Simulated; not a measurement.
**Notes on Cs2InAgCl6**

```
CELL_PARAMETERS angstrom
0.00000 5.27555 5.27555
5.27555 0.00000 5.27555
5.27555 5.27555 0.00000
ATOMIC_POSITIONS crystal
Cs 0.25000 0.25000 0.25000
Cs 0.75000 0.75000 0.75000
In 0.00000 0.00000 0.00000
Ag 0.50000 0.50000 0.50000
Cl 0.76021 0.23979 0.23979
Cl 0.23979 0.76021 0.23979
Cl 0.23979 0.76021 0.76021
Cl 0.76021 0.23979 0.76021
Cl 0.23979 0.23979 0.76021
Cl 0.76021 0.76021 0.23979
```

Method: PBE, no spin polarisation; PAW, plane waves to 420 eV, 4×4×4 Γ-centred mesh, fermi-dirac occupations (width 0.1 eV), atoms fixed.

Q: Metal or insulator? Give the gap.

A: The gap is 1.15 eV, direct at the points sampled.

Q: Which orbitals make up the band edges?

A: Within 0.7 eV of the edges, the states project mainly on Cl p (51 %) and Ag d (44 %) below the gap and on In s (36 %), Ag s (30 %) and Cl p (17 %) above it.

Q: Is the cell too large or too small?

A: The pressure is 1.2 GPa (compression positive), so with the atoms held at these fractions the cell would first expand.

Q: Where is the largest force?

A: The largest is on Cl9 (and as large on other atoms): 0.25 eV/Å, components (0.00, 0.00, 0.25). It makes 180° with the line to a nearest neighbour, In3 at 2.53 Å, pointing away from it.

Q: What do density and ELF say about some of the short contacts?

A: In–Cl at 2.53 Å: least valence density 0.38 e/Å³ and ELF 0.23 there. Ag–Cl at 2.75 Å: least valence density 0.23 e/Å³ and ELF 0.13 there. Cs–Cl at 3.73 Å: least valence density 0.05 e/Å³ and ELF 0.03 there, a closed-shell (ionic or weak) contact. Both are smooth PAW fields, read partly inside the augmentation spheres.

Q: Is it stable against the elements?

A: -1.42 eV an atom against the elements' usual phases (free molecules for gases, crystals otherwise, with no correction for O₂ or N₂), so it is bound against them; other compounds may still compete. Relaxing would lower it.

Q: How is the charge shared?

A: Bader charges in e: Cs +0.87, In +1.60, Ag +0.63, Cl -0.66. In the mean In gives up most and Cl takes most.

Origin: a database entry at a rescaled volume.

The run behind this (10 atoms in its input) took 83 s (wall time) on one thread of Intel Xeon 6975P-C (Granite Rapids). Command: `dft run input.yaml --threads 1 --pin off --max-ram 2560MiB --backend cpu --events-out ev --progress --plain --runs-dir out`. The host was shared with other jobs. The program was a development build.
